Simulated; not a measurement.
ThIrGe in the BaPtSb-type structure

Computed with an electronic-structure code (plane waves, PAW, 420 eV cutoff): PBEsol, scalar-relativistic, no spin polarisation, 8×8×8 k-mesh, Gaussian smearing of 0.05 eV. The datasets are the program's generated set soft_2.

```
Th Ir Ge
1.0
     4.39037    0.00000    0.00000
    -2.19518    3.80217    0.00000
     0.00000    0.00000    3.68390
Th Ir Ge
1 1 1
Direct
  0.00000 0.00000 0.00000
  0.66667 0.33333 0.50000
  0.33333 0.66667 0.50000
```

This is a trial structure made by placing the elements on a prototype's sites, so it needn't be the stable form.

The cell above was scaled in volume, and shape and atoms were relaxed at each volume within its symmetry. Energies are counted from the cell above.

```tsv
V (Å³/atom)	ΔE (meV/atom)	P from the stress (GPa)
19.678	14.78	6.11
20.088	3.41	2.85
20.498	0.00	-0.08
20.908	3.70	-2.67
21.318	13.59	-5.02
```

Task: Do the energies and the pressures agree? Compare −ΔE/ΔV between neighbouring points (1 meV/Å³ = 0.1602 GPa) with the mean of their pressures.

Result: 
```tsv
interval (Å³/atom)	−ΔE/ΔV (GPa)	mean P (GPa)
19.68 to 20.09	4.4	4.5
20.09 to 20.50	1.3	1.4
20.50 to 20.91	-1.4	-1.4
20.91 to 21.32	-3.9	-3.8
```
They differ by 0.07 GPa at most.

Task: What do the two routes give for V0, B0 and B0′?

Result: A third-order Birch–Murnaghan fit of the energies: V0 = 20.48 Å³/atom, B0 = 138 GPa, B0′ = 5.2. A polynomial of P in ln V, with B = −dP/d ln V at P = 0: V0 = 20.49 Å³/atom, B0 = 138 GPa, B0′ = 4.6. B0′ isn't converged to its last digit.

B0·V0 = 138.4 GPa × 20.48 Å³ = 17.69 eV/atom sets the scale: near the minimum ΔE ≈ ½ B0 V0 x², with x = V/V0 − 1, and a pressure of 1.4 GPa squeezes the volume by about 1 %. At the ends of the curve: x = −3.9 % predicts 13.6 meV/atom and the run gives 14.8; x = +4.1 % predicts 14.8 meV/atom and the run gives 13.6. The lopsidedness is anharmonic: atoms resist being pushed together more than being pulled apart.

These numbers lack spin–orbit coupling. The cell is a metal with an odd number of electrons, and spin polarisation wasn't tried.

Wall time of the runs with 3 atoms in the input, where recorded: PBEsol fixed-volume relaxation (4 runs), 7.1 to 8.5 s each; PBEsol single point, 12 s. They ran on 4 threads of Arm Neoverse V2. Launch command: `dft run input.yaml --threads 4 --pin off --max-ram 4096MiB --backend cpu --events-out ev --progress --plain --runs-dir out`. The times give a sense of scale, and aren't a controlled comparison. The hosts were shared, and the program was a development build.
